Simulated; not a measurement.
NbP:
```cif
data_NbP
_chemical_formula_sum 'Nb1 P1'
_space_group_name_H-M_alt 'P 1'
_space_group_IT_number 1
_cell_length_a 3.07861
_cell_length_b 3.07861
_cell_length_c 3.07861
_cell_angle_alpha 90.000
_cell_angle_beta 90.000
_cell_angle_gamma 90.000
loop_
_space_group_symop_operation_xyz
  'x, y, z'
loop_
_atom_site_label
_atom_site_type_symbol
_atom_site_fract_x
_atom_site_fract_y
_atom_site_fract_z
_atom_site_occupancy
Nb1 Nb 0.00000 0.00000 0.00000 1
P1 P 0.50000 0.50000 0.50000 1
```

Relaxed with PBEsol.

**Question.** Decompose the optical modes at the zone centre into irreducible representations, and say which are infrared and Raman allowed.

**Answer.** Point group m-3m: Γ_opt = T1u. Infrared: T1u. Raman: none.

**Question.** Assign frequencies (DFPT, DFT-PBEsol with PAW potentials).

**Answer.** T1u 212 cm⁻¹.

Space group Pm-3m (CsCl type). The cell is a constructed one: a structure type filled with these elements; neither database checked (COD, Materials Project) lists it. COD files the formula under space group No. 141, so this cell is another polymorph or a model. Its standing as an ambient phase is unchecked. The PBEsol relaxation kept the symmetry of its start; of distortions, only those at the zone centre were tested. The run is not spin-polarised. As this level gives no gap, phonon frequencies hold no LO–TO term and depend on the k-mesh and smearing (Fermi–Dirac, 0.1 eV here).

Potentials: the earlier of the program's two PAW sets. The files were generated under PBE; for other functionals the program regenerates the frozen cores, and for LDA and PBEsol the local potential too.
